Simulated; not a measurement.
Input file of a DFT run on AcSb with the program:

```yaml
crystal:
  lattice:
    - [6.2936470061, 0.0, 0.0]
    - [0.0, 6.2936470061, 0.0]
    - [0.0, 0.0, 5.5577003678]
  atoms:
    - { symbol: Ac, position: [0.5, 0.0, 0.1753946498] }
    - { symbol: Ac, position: [0.0, 0.5, 0.8246053502] }
    - { symbol: Sb, position: [0.0, 0.0, 0.0] }
    - { symbol: Sb, position: [0.5, 0.5, 0.0] }
basis:
  ecutwfc: 600
  ecutrho_ratio: 5
kpoints:
  mp_grid: { grid: [4, 4, 4] }
hamiltonian:
  xc: pbe
scf:
  occupations: { method: gaussian, width: 0.05 }
output:
  forces: true
  stress: true
  eigenvalues: true
relax:
  f_tol: 0.01
  max_steps: 40
  cell: { stress_tol: 0.1, fix: [volume] }
```

The cell came from substitution into a structure type; no database entry of this phase was matched, which doesn't show that none exists.

Output, machine lines left out:

```
Pseudopotentials: kind: paw
Pseudopotential: Ac, paw, valence charge 21, recommended cutoff 590 eV (normal), Ac.paw
Pseudopotential: Sb, paw, valence charge 15, recommended cutoff 420 eV (normal), Sb.paw
Crystal: 4 atoms, lattice volume = 220.140 Å³
Basis set: ecut = 600 eV, 7375 PW (Γ), exchange–correlation on 120×120×100 points (8 copies of the dense FFT grid, shifted against one another)
Bands: 44, of which v1, the nominal top of the filled ones, is band 36 counted from 1 (35 counted from 0)
Symmetry: 16 space group operations
Space group: P4/nmm (ITA 129), of the structure as read, at distance tolerance 6.0e-5 Å
k-points: 18 of 64
Initial density: superposition of atomic densities (chi_scale 0.1, normalization cell, long waves kept (reshape's long-wave potential 0.00 eV rms))
Initial wavefunctions: pseudopotential atomic-orbital guess
Functional: x = pbe(κ = 0.804, μ = 0.21951), c = pbe(β = 0.06672)
```

SCF trace (energy estimate counted from the last row; the run made several SCF loops, for ionic steps, more bands or searches for a lower state, numbered loop.iteration):
```tsv
iteration	ΔE (eV)	density residual (eV)
1.1	-1.528	4.34e0
1.2	-0.296	1.12e0
1.3	-0.018	7.58e-2
1.4	1.8e-03	6.08e-3
1.5	2.8e-03	5.72e-4
1.6	2.9e-03	2.35e-5
1.7	2.8e-03	5.84e-7
1.8	2.8e-03	4.90e-8
2.1	-9.0e-04	6.27e-3
2.2	3.0e-04	1.13e-3
2.3	4.1e-04	3.48e-5
2.4	3.0e-04	1.48e-6
2.5	2.9e-04	1.95e-7
…	…	…
4.1	2.0e-04	2.49e-8
4.2	2.7e-05	7.57e-9
4.3	4.0e-06	1.10e-9
4.4	0.000	1.39e-10
```

```
SCF converged after 4 iterations
Free energy (F): -45040.405520 eV
E sigma→0 (E₀):  -45040.404818 eV
Entropy (-TS):   -0.001404 eV (-0.351 meV/atom)
Fermi energy:    6.856845 eV
--- Per-component energies (eV) ---
  E_band       = -1958.868281
  E_kinetic    = 1200.704096
  E_local      = -12614.128912  (includes V_loc(G=0)·N_el)
  E_nonlocal   = 1986.609514
  E_hartree    = 4983.963923
  E_xc         = -1509.021687
  E_vxc        = -632.519030  (∫ρ·V_xc dr)
  E_paw        = -32455.067344  (= ΣΔE_a)
  E_vpaw       = -1867.464110  (= ΣTr[D̂ρ^β])
  E_aug_tail   = 0.001313  (compensation charges beyond the density's cutoff)
  E_ewald      = -6633.465018
  E_smearing   = -0.001404  (= −TS)
--- Forces (eV/Å), atoms counted from 1 ---
  atom   1  Ac     0.00000000     0.00000000    -0.00391399
  atom   2  Ac     0.00000000     0.00000000     0.00391399
  atom   3  Sb     0.00000000     0.00000000     0.00000000
  atom   4  Sb     0.00000000     0.00000000     0.00000000
--- Stress (GPa, compression-positive) ---
       -2.029062       0.000000       0.000000
        0.000000      -2.029062       0.000000
        0.000000       0.000000      -2.062725
  P = ⅓ Tr σ = -2.0403 GPa (-20.403 kbar)
--- Relaxed structure (3 steps of the walk, 3 accepted, 1 SCFs on fresh bases) ---
  F+E_penalty+E_count = -45040.40552014 eV   max|allowed force component| = 3.914e-3 eV/Å   (the final SCF, on the basis selected at the relaxed cell)
  cell:  # Å, volume = 220.1405 Å³
    - [6.31534, 0.00000, 0.0]
    - [0.00000, 6.31534, 0.0]
    - [0.0, 0.0, 5.51959]
  atoms:
    - { symbol: Ac, position: [0.5, 0.00000, 0.17930] }
    - { symbol: Ac, position: [0.00000, 0.5, 0.82070] }
    - { symbol: Sb, position: [0.00000, 0.00000, 0.00000] }
    - { symbol: Sb, position: [0.5, 0.5, 0.00000] }
```

In short (PBE): energy lowered by 0.7 meV/atom, pressure -2.0 GPa, gap on the mesh zero (metallic).

Total energies depend on the potentials used, so only differences within one code and one set of settings carry meaning.

Scalar-relativistic only: spin–orbit splittings of the heavy atoms' levels are missing. The k-mesh is coarse, so small energy differences aren't converged.

Wall times with 4 atoms in the input: PBE fixed-volume relaxation, 64 s; PBE single point, 4.4 min. They ran on 2 threads (processor not recorded). The times give a sense of scale, and aren't a controlled comparison. The program was a development build.
